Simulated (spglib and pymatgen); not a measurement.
## YBrO in P4/nmm

```cif
data_Br2O2Y2
_chemical_formula_sum 'Y2 Br2 O2'
_space_group_name_H-M_alt 'P4/nmm :1'
_space_group_IT_number 129
_space_group_name_Hall 'P 4ab 2ab -1ab'
_cell_length_a 3.84087
_cell_length_b 3.84087
_cell_length_c 8.64318
_cell_angle_alpha 90.000
_cell_angle_beta 90.000
_cell_angle_gamma 90.000
loop_
_space_group_symop_operation_xyz
  'x, y, z'
  '-y+1/2, x+1/2, z'
  '-x, -y, z'
  'y+1/2, -x+1/2, z'
  'x+1/2, -y+1/2, -z'
  '-y, -x, -z'
  '-x+1/2, y+1/2, -z'
  'y, x, -z'
  '-x+1/2, -y+1/2, -z'
  'y, -x, -z'
  'x+1/2, y+1/2, -z'
  '-y, x, -z'
  '-x, y, z'
  'y+1/2, x+1/2, z'
  'x, -y, z'
  '-y+1/2, -x+1/2, z'
loop_
_atom_site_label
_atom_site_type_symbol
_atom_site_symmetry_multiplicity
_atom_site_Wyckoff_symbol
_atom_site_fract_x
_atom_site_fract_y
_atom_site_fract_z
_atom_site_occupancy
Y1 Y 2 c 0.00000 0.50000 0.13019 1
Br1 Br 2 c 0.50000 0.00000 0.32122 1
O1 O 2 a 0.00000 0.00000 0.00000 1
```

Question: What layers does a cut along (100) meet, and what is the surface unit cell?

Answer: Surface mesh 3.841 Å × 8.643 Å, angle 90.0°, area 33.20 Å². The stacking repeats (up to a lateral shift) every 3.841 Å. Layers (atoms within 0.1 Å grouped), per mesh:

| layer | height (Å) | atoms | gap to next (Å) |
|---|---|---|---|
| 1 | 0.00 | Br O Y | 1.92 |
| 2 | 1.92 | Br O Y | 1.92 |

Coordinates from mp-768906 of the Materials Project (computed, not measured). By spglib and pymatgen, symprec 0.01 Å.
